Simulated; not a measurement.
Rigid (110) slab of AlRu, space group Pm-3m (No. 221):

```yaml
crystal:
  lattice:
    - [2.97641, 0.00000, 0.00000]
    - [0.00000, 4.20928, 0.00000]
    - [0.00000, 0.00000, 23.31391]
  atoms:
    - { symbol: Al, position: [0.00000, 0.50000, 0.36459] }
    - { symbol: Ru, position: [0.50000, 0.00000, 0.36459] }
    - { symbol: Al, position: [0.00000, 0.00000, 0.45486] }
    - { symbol: Ru, position: [0.50000, 0.50000, 0.45486] }
    - { symbol: Al, position: [0.00000, 0.50000, 0.54423] }
    - { symbol: Ru, position: [0.50000, 0.00000, 0.54405] }
    - { symbol: Al, position: [0.00000, 0.00000, 0.63435] }
    - { symbol: Ru, position: [0.50000, 0.50000, 0.63356] }
```

All numbers below come from DFT PBEsol, scalar-relativistic, plane waves, PAW. Cutoff 420 eV; k points 10×7×1 on the computed 9-atom cell (Γ-centred); Gaussian smearing, width 0.10 eV; no spin polarisation. The cell repeats along c with a dipole correction in the vacuum.

An adatom of F is held over the places (i/6, j/6) of the 1×1 surface cell, counted from the highest atom (Al), and only its height relaxes; one adatom per 12.5 Å².

Heights over the highest slab atom in Å:

| i | j=0 | j=1 | j=2 | j=3 | j=4 | j=5 |
| --- | --- | --- | --- | --- | --- | --- |
| 0 | 1.69 | 1.58 | 1.46 | 1.59 | 1.46 | 1.58 |
| 1 | 1.63 | 1.53 | 1.61 | 1.73 | 1.61 | 1.53 |
| 2 | 1.47 | 1.47 | 1.75 | 1.85 | 1.75 | 1.47 |
| 3 | 1.35 | 1.48 | 1.80 | 1.89 | 1.80 | 1.48 |
| 4 | 1.47 | 1.47 | 1.75 | 1.85 | 1.75 | 1.47 |
| 5 | 1.63 | 1.53 | 1.61 | 1.73 | 1.61 | 1.53 |

(1) Among these places, where is the adatom most and least stable, and how far apart in energy?

Spin polarisation was left out, and a magnetic state may lie lower.

Results:

(1) Lowest at (i, j) = (3, 0); highest at (1, 3), (5, 3), 1.08 eV above. All energies in eV:

```csv
i,j=0,j=1,j=2,j=3,j=4,j=5
0,0.27,0.24,0.64,1.04,0.64,0.24
1,0.20,0.16,0.79,1.08,0.79,0.16
2,0.05,0.14,0.83,0.93,0.83,0.14
3,0.00,0.26,0.79,0.80,0.79,0.26
4,0.05,0.14,0.83,0.93,0.83,0.14
5,0.20,0.16,0.79,1.08,0.79,0.16
```

Wall-clock times, where recorded: PBEsol cell relaxation (2 atoms), 27 s on one thread; PBEsol relaxation (17 runs, 8 to 9 atoms), 94 s to 3.1 min each on 1 to 2 threads. They ran on various AMD EPYC, Arm Neoverse and Intel Xeon processors. Launch command of the longest: `dft run input.yaml --threads 2 --pin off --max-ram 5120MiB --backend cpu --events-out ev --progress --plain --runs-dir out`. Each time covers all that its run computed. The hosts were shared, and the program was a development build.
